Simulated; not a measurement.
ZrIr3 in space group I4/mmm (No. 139; Ir on 2b, Ir on 4d, Zr on 2a) under volume change, PBEsol (plane waves, PAW), shape and atoms relaxed at each volume.

| V (Å³/atom) | E − E(relaxed) (meV/atom) | P (GPa) |
|---|---|---|
| 13.960 | 134.5 | 34.13 |
| 14.420 | 56.2 | 20.76 |
| 14.881 | 13.2 | 9.49 |
| 15.341 | 0.0 | 0.00 |
| 15.801 | 11.8 | -8.00 |
| 16.261 | 44.7 | -14.72 |
| 16.721 | 95.4 | -20.37 |

Task: What does a third-order Birch–Murnaghan fit give for V₀, B₀ and B′?

Result: V₀ = 15.34 Å³/atom, B₀ = 290 GPa, B′ = 4.7.

A made-up cell: these elements were put on the sites of a structure type; neither database checked (COD, Materials Project) lists it. COD files the formula under space group No. 221. Whether it is the stable phase at ambient conditions was not checked. Symmetry was held in the PBEsol relaxation; its stability against distortions is not shown here. The run is not spin-polarised. Scalar-relativistic: spin–orbit coupling is off unless named, which matters more the heavier the elements.

Potentials: the earlier of the program's two PAW sets. The files were generated under PBE; for other functionals the program regenerates the frozen cores, and for LDA and PBEsol the local potential too.
